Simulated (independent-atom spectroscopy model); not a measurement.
Angle-resolved photoemission from 0.68 nm Co on InP

Calculated: angle-resolved photoelectron peak ratio of a uniform film on a substrate, with effective attenuation lengths from TPP-2M inelastic mean free paths (nominal band gaps) corrected for elastic scattering by the single-scattering albedo, Dirac-Hartree-Slater cross sections, magic-angle geometry in the dipole approximation. Angles are from the surface normal. Film Co (8.86 g/cm³) on InP (4.81 g/cm³), photon energy 1486.7 eV, peaks Co 2p3/2 (film) and In 3d5/2 (substrate).

Attenuation lengths: 0.899 nm for the film peak in the film, 1.25 nm for the substrate peak in the film and 1.98 nm in the substrate.

The ratio is R = R∞·[1 − exp(−d/(L_f cos θ))]/exp(−d/(L_s cos θ)), with L_f and L_s the first two lengths and R∞ = 1.938 the ratio of the bulk signals, which holds the third.

```
emission angle (°)  film/substrate ratio
                 0                  1.77
                10                  1.80
                20                  1.91
                30                  2.12
                40                  2.47
                45                  2.75
                50                  3.13
                55                  3.67
```
